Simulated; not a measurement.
An input:

Input:
```yaml
crystal:
  lattice:
    - [0.0, 5.2440292378, 5.2440292378]
    - [5.2440292378, 0.0, 5.2440292378]
    - [5.2440292378, 5.2440292378, 0.0]
  atoms:
    - { symbol: Nb, position: [0.1472702582, 0.1472702582, 0.5581892254] }
    - { symbol: Nb, position: [0.1472702582, 0.5581892254, 0.1472702582] }
    - { symbol: Nb, position: [0.5581892254, 0.1472702582, 0.1472702582] }
    - { symbol: Nb, position: [0.1472702582, 0.1472702582, 0.1472702582] }
    - { symbol: Ga, position: [0.75, 0.75, 0.75] }
    - { symbol: Se, position: [0.8840094654, 0.8840094654, 0.3479716039] }
    - { symbol: Se, position: [0.8840094654, 0.3479716039, 0.8840094654] }
    - { symbol: Se, position: [0.3479716039, 0.8840094654, 0.8840094654] }
    - { symbol: Se, position: [0.8840094654, 0.8840094654, 0.8840094654] }
    - { symbol: Se, position: [0.3843064176, 0.3843064176, 0.3843064176] }
    - { symbol: Se, position: [0.3843064176, 0.3843064176, 0.8470807472] }
    - { symbol: Se, position: [0.3843064176, 0.8470807472, 0.3843064176] }
    - { symbol: Se, position: [0.8470807472, 0.3843064176, 0.3843064176] }
kpoints:
  mp_grid: { grid: [7, 7, 7] }
  band_path:
    path:
      - [[0.0, 0.0, 0.0], [0.5, 0.0, 0.5], [0.625, 0.25, 0.625]]  # Γ-X-U
      - [[0.375, 0.375, 0.75], [0.0, 0.0, 0.0], [0.5, 0.5, 0.5], [0.5, 0.25, 0.75], [0.5, 0.0, 0.5]]  # K-Γ-L-W-X
    npoints: 10
hamiltonian:
  xc: r2scan
  pseudopotentials: { paw: { folder: ./paw }, kind: paw }
scf:
  n_extra_bands: 26
  convergence: { dr2_threshold: 0.0000000001 }
  occupations: { method: gaussian, width: 0.05 }
checkpoint: { write: metal.run }
output:
  forces: true
  stress: true
  eigenvalues: true
  cutoff_correction: 700 eV
  dos:
    e_range: [-15.0, 12.0]
    de: 0.05
    nscf_kmesh: { grid: [10, 10, 10] }
    projected: { site_lists: { cell: [Ga, Nb, Se] } }
```

Question: How many symmetry operations and irreducible k-points will the run report?

Answer: 24 operations, 20 of 343 k-points.

Question: With a cutoff of 500 eV, how many plane waves at Γ?

Answer: 7391.

It took very roughly 15 core-minutes on shared server cores.

Space group F-43m. The workflow started from a Materials Project entry (that database holds measured and hypothetical structures alike); the Crystallography Open Database files this formula in space group No. 216, but the cells were not matched. Whether it is the stable phase at ambient conditions was not checked. The cell was relaxed with r²SCAN under the symmetry of its start; whether a distortion lowers the energy is not shown. The run is not spin-polarised. With an odd number of electrons in the cell and no spin polarisation, the count alone makes it a metal.

Potentials: the earlier of the program's two PAW sets. The files were generated under PBE; for other functionals the program regenerates the frozen cores, and for LDA and PBEsol the local potential too.

The program is a plane-wave DFT code.
